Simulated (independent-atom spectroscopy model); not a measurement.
**TbCu₄Au: neutron scattering length density**

Material: TbCu₄Au, density 11.503 g/cm³ (from a DFT-relaxed cell). Computed from tabulated neutron scattering lengths and cross sections; absorption goes as the wavelength, and magnetic scattering is left out.

Input settings:

```yaml
task: "neutron"
elements: ["Tb", "Cu", "Au"]
counts: [1, 4, 1]
density: 11.503   # g/cm^3
wavelength: 1.798   # A
hydrogen: "none present"
```

Wavelength 1.798 Å.

| Quantity | Value |
| --- | --- |
| Scattering length density | 5.23 × 10⁻⁶ Å⁻² |
| Critical q | 0.0162 Å⁻¹ |
| Absorption coefficient | 1.56 cm⁻¹ |
| Incoherent coefficient | 0.0299 cm⁻¹ |
| N × coherent cross section (no crystal structure) | 0.501 cm⁻¹ |
| 1/e length, absorption and incoherent | 6.30 mm |
| X-ray scattering length density at Cu Kα (rₑNΣf₁, Henke) | 76.4 × 10⁻⁶ Å⁻² |
